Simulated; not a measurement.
Input:

Input:
```yaml
crystal:
  lattice:
    - [6.1778529805, 0.0, 0.0]
    - [0.0, 6.1778529805, 0.0]
    - [0.0, 0.0, 6.4054823958]
  atoms:
    - { symbol: Ga, position: [0.5, 0.0, 0.0] }
    - { symbol: Ga, position: [0.5, 0.0, 0.5] }
    - { symbol: Ga, position: [0.0, 0.5, 0.5] }
    - { symbol: Ga, position: [0.0, 0.5, 0.0] }
    - { symbol: Ga, position: [0.6518631378, 0.3481368622, 0.7425337211] }
    - { symbol: Ga, position: [0.3481368622, 0.6518631378, 0.2574662789] }
    - { symbol: Ga, position: [0.1518631378, 0.1518631378, 0.2425337211] }
    - { symbol: Ga, position: [0.8481368622, 0.8481368622, 0.7574662789] }
    - { symbol: Ga, position: [0.3481368622, 0.6518631378, 0.7425337211] }
    - { symbol: Ga, position: [0.6518631378, 0.3481368622, 0.2574662789] }
    - { symbol: Ga, position: [0.8481368622, 0.8481368622, 0.2425337211] }
    - { symbol: Ga, position: [0.1518631378, 0.1518631378, 0.7574662789] }
    - { symbol: Co, position: [0.8440606148, 0.1559393852, 0.0] }
    - { symbol: Co, position: [0.1559393852, 0.8440606148, 0.0] }
    - { symbol: Co, position: [0.3440606148, 0.3440606148, 0.5] }
    - { symbol: Co, position: [0.6559393852, 0.6559393852, 0.5] }
kpoints:
  mp_grid: { grid: [7, 7, 7] }
  band_path:
    path:
      - [[0.0, 0.0, 0.0], [0.0, 0.5, 0.0], [0.5, 0.5, 0.0], [0.0, 0.0, 0.0], [0.0, 0.0, 0.5], [0.0, 0.5, 0.5], [0.5, 0.5, 0.5], [0.0, 0.0, 0.5]]  # Γ-X-M-Γ-Z-R-A-Z
      - [[0.0, 0.5, 0.0], [0.0, 0.5, 0.5]]  # X-R
      - [[0.5, 0.5, 0.0], [0.5, 0.5, 0.5]]  # M-A
    npoints: 7
hamiltonian:
  xc: r2scan
  pseudopotentials: { kind: paw }
scf:
  n_extra_bands: 32
  convergence: { dr2_threshold: 0.0000000001 }
  occupations: { method: gaussian, width: 0.1 }
checkpoint: { write: metal.run }
output:
  forces: true
  stress: true
  eigenvalues: true
  cutoff_correction: 700 eV
  dos:
    e_range: [-15.0, 12.0]
    de: 0.05
    nscf_kmesh: { grid: [10, 10, 10] }
    projected: { site_lists: { cell: [Co, Ga] } }
```

Output (shortened):

```
Pseudopotential: Ga, paw, valence charge 13
Pseudopotential: Co, paw, valence charge 17
Functional definition: r2SCAN
Crystal: 16 atoms, lattice volume = 244.471 Å³
Basis set: ecut = 500 eV, 6199 PW (Γ), exchange–correlation on 192×192×192 points (64 copies of the dense FFT grid, shifted against one another)
Bands: 144, of which v1, the nominal top of the filled ones, is band 112 counted from 1 (111 counted from 0)
Symmetry: 16 space group operations
Space group: P42/mnm (ITA 136), of the structure as read, at distance tolerance 6.3e-5 Å
k-points: 40 of 343
SCF iter   1: F=—  HF=-66012.286636 eV  |F-HF|=—  |Δ(HF+E_count)|=         —  Δρ=2.38e-2  dr2=1.06e0  dr2_τ=1.94e-1  ethr=1.77e-3  ⟨swp⟩=5.2  Hψ=20084  notcnv=0  defer=218
preconditioner: auto → Kerker (q_TF=auto, 2.689 Å⁻¹)
SCF iter   2: F=—  HF=-66012.560611 eV  |F-HF|=—  |Δ(HF+E_count)|=   2.74e-1  Δρ=2.77e-2  dr2=1.21e0  dr2_τ=7.16e-3  ethr=4.74e-4  ⟨swp⟩=3.0  Hψ=11585  notcnv=0  defer=962
SCF iter   3: F=—  HF=-66012.462771 eV  |F-HF|=—  |Δ(HF+E_count)|=   9.78e-2  Δρ=9.57e-3  dr2=2.06e-1  dr2_τ=5.39e-4  ethr=4.74e-4  ⟨swp⟩=2.4  Hψ=6081  notcnv=0  defer=962
SCF iter   4: F=—  HF=-66012.450572 eV  |F-HF|=—  |Δ(HF+E_count)|=   1.22e-2  Δρ=2.76e-3  dr2=2.03e-2  dr2_τ=4.07e-4  ethr=9.19e-5  ⟨swp⟩=1.0  Hψ=6640  notcnv=0  defer=962
SCF iter   5: F=—  HF=-66012.450151 eV  |F-HF|=—  |Δ(HF+E_count)|=   4.21e-4  Δρ=2.38e-3  dr2=8.76e-3  dr2_τ=1.53e-4  ethr=9.05e-6  ⟨swp⟩=2.0  Hψ=5745  notcnv=0  defer=962
SCF iter   6: F=—  HF=-66012.450547 eV  |F-HF|=—  |Δ(HF+E_count)|=   3.96e-4  Δρ=9.35e-4  dr2=2.48e-3  dr2_τ=5.14e-6  ethr=3.91e-6  ⟨swp⟩=2.0  Hψ=5739  notcnv=0  defer=962
SCF iter   7: F=—  HF=-66012.450514 eV  |F-HF|=—  |Δ(HF+E_count)|=   3.29e-5  Δρ=6.87e-4  dr2=1.17e-3  dr2_τ=2.50e-5  ethr=1.11e-6  ⟨swp⟩=1.0  Hψ=4796  notcnv=0  defer=962
SCF iter   8: F=—  HF=-66012.450464 eV  |F-HF|=—  |Δ(HF+E_count)|=   4.95e-5  Δρ=1.10e-4  dr2=4.29e-5  dr2_τ=1.52e-6  ethr=5.23e-7  ⟨swp⟩=2.0  Hψ=5438  notcnv=0  defer=962
SCF iter  16: F=-66012.450453 eV  HF=-66012.450453 eV  |F-HF|=1.46e-11  |Δ(HF+E_count)|=  2.91e-11  Δρ=1.46e-7  dr2=4.54e-11  dr2_τ=5.19e-13  ethr=1.00e-12  ⟨swp⟩=4.0  Hψ=18739  notcnv=0
SCF 1 converged in 16 iterations: F = -66012.450453 eV  dr2 = 4.54e-11
NSCF: frozen V_eff on 66 k-points
NSCF: frozen V_eff on 126 k-points
SCF converged after 16 iterations
Free energy (F): -66012.450453 eV
Harris-Foulkes:  -66012.450453 eV  (|F-HF|=1.46e-11)
Internal energy: -66012.436508 eV  (E = F + TS)
E sigma→0 (E₀):  -66012.443480 eV
Entropy (-TS):   -0.013945 eV (-0.872 meV/atom)
Estimated correction to a cutoff of 700 eV: -0.018285 eV
Fermi energy:    12.630051 eV
--- Per-component energies (eV) ---
  E_band       = -1578.090925
  E_kinetic    = 3221.214091
  E_local      = -36303.370491  (includes V_loc(G=0)·N_el)
  E_nonlocal   = 6942.953051
  E_hartree    = 16613.669647
  E_xc         = -1388.032208
  E_vxc        = -1650.245285  (∫ρ·V_xc dr)
  E_paw        = -30132.196703  (= ΣΔE_a)
  E_vpaw       = -7115.328902  (= ΣTr[D̂ρ^β])
  E_aug_tail   = -0.000347  (compensation charges beyond the density's cutoff)
  E_vtau       = 99.346793  (kinetic-family band-sum trace: ∫τ·v_τ [+ j·A + Jᵃ·Aᵃ] dr)
  E_ewald      = -24957.655885
  E_core_change = -9.017663  (= ΣΔE_core)
  E_smearing   = -0.013945  (= −TS)
  E_closure    = 0.000000  (closes the sum)
  Σ components = -66012.450453   (vs F -66012.450453, Δ=0.00e0)
  [band-id]    e_kinetic+e_local+e_nonlocal+2·e_hartree+e_vxc+e_vpaw+e_augmentation_tail+e_vtau = -1578.091797   (vs E_band -1578.090925, Δ=-8.72e-4)
--- Forces (eV/Å), atoms counted from 1 ---
  atom   1  Ga     0.00000000     0.00000000     0.00000000
  atom   2  Ga     0.00000000     0.00000000     0.00000000
  atom   3  Ga     0.00000000     0.00000000     0.00000000
  atom   4  Ga     0.00000000     0.00000000     0.00000000
  atom   5  Ga     0.00033744    -0.00033744    -0.00011269
  atom   6  Ga    -0.00033744     0.00033744     0.00011269
  atom   7  Ga     0.00033744     0.00033744    -0.00011269
  atom   8  Ga    -0.00033744    -0.00033744     0.00011269
  atom   9  Ga    -0.00033744     0.00033744    -0.00011269
  atom  10  Ga     0.00033744    -0.00033744     0.00011269
  atom  11  Ga    -0.00033744    -0.00033744    -0.00011269
  atom  12  Ga     0.00033744     0.00033744     0.00011269
  atom  13  Co     0.00006243    -0.00006243     0.00000000
  atom  14  Co    -0.00006243     0.00006243     0.00000000
  atom  15  Co     0.00006243     0.00006243     0.00000000
  atom  16  Co    -0.00006243    -0.00006243     0.00000000
  max |Σ_I F_I| component: 1.39e-17 eV/Å
--- Stress (GPa, compression-positive) ---
        0.001741       0.000000       0.000000
        0.000000       0.001741       0.000000
        0.000000       0.000000       0.001001
  P = ⅓ Tr σ = 0.0015 GPa (0.015 kbar)
--- Band table (eV; the first three rows and the last of 40) ---
  k-point 0: bands = ["-85.8588", "-85.8588", "-85.8560", "-85.8560", "-47.8278", "-47.8278", "-47.8248", "-47.8247", "-47.7043", "-47.7040", "-47.6693", "-47.6690", "-47.6681", "-47.6681", "-47.6656", "-47.6656", "-3.3002", "-3.2984", "-3.2984", "-3.2668", …
  k-point 1: bands = ["-85.8588", "-85.8588", "-85.8560", "-85.8560", "-47.8278", "-47.8278", "-47.8248", "-47.8248", "-47.7043", "-47.7040", "-47.6693", "-47.6690", "-47.6681", "-47.6681", "-47.6656", "-47.6656", "-3.2936", "-3.2936", "-3.2914", "-3.2608", …
  k-point 2: bands = ["-85.8588", "-85.8588", "-85.8560", "-85.8560", "-47.8278", "-47.8278", "-47.8248", "-47.8248", "-47.7043", "-47.7040", "-47.6693", "-47.6691", "-47.6681", "-47.6681", "-47.6656", "-47.6656", "-3.2811", "-3.2811", "-3.2669", "-3.2435", …
  k-point 39: bands = ["-85.8588", "-85.8588", "-85.8560", "-85.8560", "-47.8282", "-47.8282", "-47.8244", "-47.8243", "-47.7041", "-47.7041", "-47.6692", "-47.6692", "-47.6682", "-47.6682", "-47.6656", "-47.6656", "-3.2502", "-3.2480", "-3.2463", "-3.2430", …
```

Cost: about 11 core-minutes (a rough figure) on shared cores.

Space group P4_2/mnm. The workflow started from a Materials Project entry (that database holds measured and hypothetical structures alike); the Crystallography Open Database files this formula in space group No. 136, but the cells were not matched. Whether it is the stable phase at ambient conditions was not checked. The r²SCAN relaxation kept the symmetry of its start; its stability against distortions is not shown here. No spin polarisation was allowed. Scalar-relativistic: spin–orbit coupling is off unless named, which matters more the heavier the elements.

Potentials: the later of the program's two PAW sets.

The program is a plane-wave DFT code.
